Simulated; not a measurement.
The relaxed structure here is a generated cell of MoS2: the first start was made by placing the elements on the sites of a structure type, and the end was not matched to a known phase here, so it may be hypothetical. Known forms of MoS2 include space group No. 160, 194.

The end point of a relaxation of MoS2. Level of theory: PBEsol (plane waves to 420 eV, PAW, scalar-relativistic).

```xyz
6
Lattice="6.4074 -1.5078 0.0000 6.4074 1.5078 0.0000 -2.5664 0.0000 5.3386" Properties=species:S:1:pos:R:3 pbc="T T T"
S      3.6890     0.0000     3.4561
Mo    -2.1083     0.0000     5.1889
S      1.5030     0.0000     1.9600
S      6.2050     0.0000     4.2662
S     11.2050     0.0000     0.9912
Mo     1.7040     0.0000     4.6021
```

Task: Find the space group and the Wyckoff positions (tolerance 0.01 Å).

Result: Space group Cm (No. 8); a = 12.815 Å, b = 3.016 Å, c = 5.923 Å, α = γ = 90.00°, β = 115.68°

```tsv
atom	site	symmetry	x	y	z
S	2a	m	0.0825	0.5000	0.3526
Mo	2a	m	0.4699	0.5000	0.0280
S	2a	m	0.3092	0.5000	0.6329
S	2a	m	0.3558	0.0000	0.2009
S	2a	m	0.0884	0.0000	0.8143
Mo	2a	m	0.1944	0.5000	0.1380
```

Task: Give the shortest distances between elements (the closest pairs, up to four, under 3.6 Å).

Result: Mo–S 2.29 Å; S–S 2.64 Å; Mo–Mo 3.02 Å.

The volume per atom comes out as 17.19 Å³ and the density is 5.15 g/cm³. The band gap comes out as no gap (metallic). The density of states at the Fermi level is about 0.49 states/eV/atom (0.05 eV Fermi–Dirac broadening, 16×16×9 k-mesh).

The calculation was run without spin polarisation, so magnetic order was not tested.

The run could not lose the symmetry of its start, so the end can be a saddle point.

It was reached from a six-atom copy of a relaxed R3m (No. 160) cell in which one Mo and one S atom had swapped places. It lies 0.62 eV/atom above that R3m cell.
